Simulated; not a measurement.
**From formation energies to a reaction energy: Cs3LaF2**

Method: DFT PBE, scalar-relativistic, plane waves, PAW. All cells share a 420 eV cutoff and Γ-centred k meshes spaced at most about 0.3 Å⁻¹ (about 0.25 or finer for metals, 2π included). No spin polarisation.

The zero of energy is the elements' standard structures at the same level (F₂ as a molecule); no fitted shifts are applied.

Temperature and zero-point effects are left out.

A trial structure of Cs3LaF2 (reached from: random cell; relaxed: space group P6/mmm (No. 191), a = 8.466 Å, c = 3.720 Å) has a formation energy of -1.343 eV/atom. At its composition the lowest mixture among the elements and 3 reference phases computed alike (others may be missing) consists of these:

```
       phase             source  ΔE_f (eV/atom)
  Cs (solid)            element          -0.003
  La (solid)            element           0.000
LaF3 (P-3c1)  Materials Project          -4.139
```

The lowest database cell of Cs (-0.003) lies slightly below the reference, hence the non-zero entry.

Question: Write the balanced decomposition and find its energy per atom, per formula unit and per mole of formula units.

Answer: Balancing Cs, La and F gives 3 Cs3LaF2 → 9 Cs + La + 2 LaF3. The left side holds 18 atoms, and the products take 9/18 (Cs), 1/18 (La) and 8/18 (LaF3) of them. The mixture therefore lies at 9/18 × (-0.003) + 1/18 × (0.000) + 8/18 × (-4.139) = -1.841 eV/atom. The reaction energy is -1.841 − (-1.343) = -0.498 eV/atom. Times 6 atoms that is -2.988 eV per Cs3LaF2, and times 96.485 it is -288 kJ per mole of Cs3LaF2. Decomposition is downhill, so the trial structure is unstable against this mixture.
